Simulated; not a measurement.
CdTe:
```yaml
crystal:
  lattice:
    - [0.00000, 2.99864, 2.99864]
    - [2.99864, 0.00000, 2.99864]
    - [2.99864, 2.99864, 0.00000]
  atoms:
    - { symbol: Te, position: [0.00000, 0.00000, 0.00000] }
    - { symbol: Cd, position: [0.50000, 0.50000, 0.50000] }
```

Relaxed with PBEsol.

### Question
Decompose the optical modes at the zone centre into irreducible representations, and say which are infrared and Raman allowed.

### Answer
Point group m-3m: Γ_opt = T1u. Infrared: T1u. Raman: none.

### Question
Assign frequencies (DFPT, plane-wave PAW PBEsol).

### Answer
T1u 86 cm⁻¹.

Space group Fm-3m (rock salt). This is a known high-pressure phase of the composition, computed here at zero pressure and temperature. The cell was relaxed with PBEsol under the symmetry of its start; of distortions, only those at the zone centre were tested. As this level gives no gap, phonon frequencies hold no LO–TO term and depend on the k-mesh and smearing (Fermi–Dirac, 0.1 eV here). Spin–orbit coupling is left out wherever it is not named.

Potentials: the later of the program's two PAW sets.
